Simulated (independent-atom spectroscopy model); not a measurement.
Data sheet for BiS₂ from an independent-atom model

Density 6.083 g/cm³ (from a DFT-relaxed cell); formula mass 273 g/mol; mass fractions Bi 76.5 %, S 23.5 %.

**Electron mean free paths.** Calculated: TPP-2M for λ, Dirac partial waves of free atoms for elastic scattering, and the effective attenuation length L = λ(1 − 0.738 ω), ω being the single-scattering albedo. The TPP-2M gap parameter is set to 0, which shortens the paths if the solid is an insulator. Both formulas are extrapolated above 2 keV.

TPP-2M valence count per formula unit: 17; free-electron plasmon energy 17.7 eV.

| energy (eV) | inelastic λ (nm) | elastic (nm) | transport (nm) | albedo | attenuation length (nm) |
| --- | --- | --- | --- | --- | --- |
| 100 | 0.515 | 0.371 | 0.926 | 0.357 | 0.379 |
| 200 | 0.696 | 0.487 | 1.90 | 0.268 | 0.559 |
| 300 | 0.884 | 0.612 | 2.71 | 0.246 | 0.723 |
| 773 | 1.70 | 1.07 | 5.68 | 0.230 | 1.41 |
| 2000 | 3.53 | 1.85 | 15.3 | 0.188 | 3.04 |
| 5000 | 7.45 | 3.26 | 49.7 | 0.130 | 6.73 |
| 5280 | 7.79 | 3.38 | 53.7 | 0.127 | 7.06 |
| 8000 | 11.0 | 4.44 | 96.7 | 0.103 | 10.2 |

**X-ray fluorescence.** Simulated primary fluorescence of a thick homogeneous sample (Sherman equation, xraylib cascade cross sections); no secondary enhancement or detector response. Only a fixed set of main lines is modelled (Kα, Kβ; from Sc Lℓ, Lη, Lα, Lβ1-4,6,15, Lγ1-3; from Gd Mα and Mβ, which are rough), and Siegbahn partners within 80 eV are merged at their weighted mean. Lines under 1 keV or 0.3 % are left out.

Conditions: 30 keV photons, incidence 45°, take-off 45° from the surface.

```
energy (keV)  assignment  relative intensity  depth (μm)
       2.422    Bi Mα1,2                 2.7         1.5
       2.525       Bi Mβ                 1.1         1.0
       9.419       Bi Lℓ                 4.4         7.3
      10.731      Bi Lα2                11.1         9.6
      10.839      Bi Lα1               100.0         9.8
      11.712       Bi Lη                 2.1          11
      12.480      Bi Lβ6                 1.9          13
      12.691      Bi Lβ4                10.6          13
      12.976   Bi Lβ2,15                30.5          14
      13.024      Bi Lβ1                91.6          14
      13.211      Bi Lβ3                12.2          14
      15.248      Bi Lγ1                14.0          10
      15.582      Bi Lγ2                 2.2          11
      15.709      Bi Lγ3                 2.7          11
```

The depth is the 1/e sampling depth of each line in this geometry.

**Photoelectron survey.** Peak areas are calculated for a homogeneous solid (computed cross sections, dipole angular factors, TPP-2M paths, tabulated binding energies of the elements, no chemical shifts). The TPP-2M gap parameter is set to 0, which shortens the paths if the solid is an insulator. Listed are full shells bound by more than 14 eV, with kinetic energy above 150 eV and area above 1 % of the strongest (a doublet is listed only if both partners pass the cuts on binding and kinetic energy, and then whole if its stronger partner passes 1 %); Auger lines and the 2s levels of N, O and F are left out, and shallow levels are bands in real solids.

Conditions: photon energy 1253.6 eV, 60° between source and analyser.

Peaks as binding energy (eV) (assignment, relative intensity): 23.8 (Bi 5d5/2, 11.6), 26.9 (Bi 5d3/2, 8.0), 92.6 (Bi 5p3/2, 8.8), 119.0 (Bi 5p1/2, 3.2), 157.0 (Bi 4f7/2, 100.0), 159.3 (Bi 5s, 3.4), 162.3 (Bi 4f5/2, 77.9), 162.5 (S 2p3/2, 16.8), 163.6 (S 2p1/2, 8.6), 230.9 (S 2s, 18.7), 440.1 (Bi 4d5/2, 62.4), 464.0 (Bi 4d3/2, 40.2), 678.8 (Bi 4p3/2, 23.0), 805.2 (Bi 4p1/2, 5.6), 939.0 (Bi 4s, 4.7).

**Core-loss edges.** Simulated for a thin specimen: atoms × partial cross section (first Born approximation, Dirac-Hartree-Slater continuum), single scattering, no white lines or giant resonances. Listed are K, p, d and f edges from 35 to 3200 eV; where a pair is split by more than 0.35 of the window only the lower edge is given, and overlap of windows is ignored.

Conditions: 100 keV beam, collection semi-angle 10 mrad, window 100 eV.

```
edge (eV)  assignment  relative intensity  cross section (b)
       93     Bi O2,3                26.6              28800
      157     Bi N6,7                12.3              13400
      162      S L2,3               100.0              54300
      440     Bi N4,5                 1.7               1810
      679       Bi N3                0.38                411
     2472         S K               0.024               12.8
     2580       Bi M5               0.039               42.0
```
